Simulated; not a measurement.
NaHO:
```
NaHO
1.0
    1.71840    -5.79552     0.00000
    1.71840     5.79552     0.00000
    0.00000     0.00000     3.42248
Na H O
2 2 2
Direct
  0.33675   0.66325   0.75000
  0.66325   0.33675   0.25000
  0.05163   0.94837   0.75000
  0.94837   0.05163   0.25000
  0.86466   0.13534   0.25000
  0.13534   0.86466   0.75000
```

Relaxed with PBE. Special points in fractions of this cell's reciprocal vectors: Γ (0.000, 0.000, 0.000); Y (-0.500, 0.500, 0.000); C0 (-0.272, 0.728, 0.000); Σ0 (0.272, 0.272, 0.000); Z (0.000, 0.000, 0.500); A0 (0.272, 0.272, 0.500); E0 (-0.272, 0.728, 0.500); T (-0.500, 0.500, 0.500); S (0.000, 0.500, 0.000); R (0.000, 0.500, 0.500).

List the band energies nearest the valence-band maximum at these points for PBE (plane waves, PAW).

In eV from the valence-band maximum; about four levels below and three above (degenerate sets whole), none deeper than 8.9 eV; points with the same levels are listed once.

```
k                     below                above
--  -----------------------  -------------------
Γ    -0.33 -0.18 -0.16 0.00       2.83 8.40 8.42
Y   -0.31 -0.19 -0.16 -0.03      3.86 6.13 10.31
C0  -1.64 -1.23 -0.23 -0.09       5.73 6.81 8.64
Z   -1.55 -1.55 -0.15 -0.15  6.31 6.31 9.49 9.49
A0  -1.24 -1.24 -0.91 -0.91  8.17 8.17 8.43 8.43
T   -1.34 -1.34 -0.15 -0.15  6.08 6.08 9.37 9.37
S   -1.64 -1.27 -0.24 -0.08       5.88 6.53 9.00
R   -1.26 -1.26 -0.91 -0.91  8.16 8.16 8.48 8.48
```

Space group Cmcm. The workflow started from a Materials Project entry (that database holds measured and hypothetical structures alike); the Crystallography Open Database copy checked does not list it. COD files the formula under space group No. 11, so this cell is another polymorph or a model. Whether it is the stable phase at ambient conditions was not checked. The PBE relaxation kept the symmetry of its start; whether a distortion lowers the energy is not shown.

Potentials: the later of the program's two PAW sets.
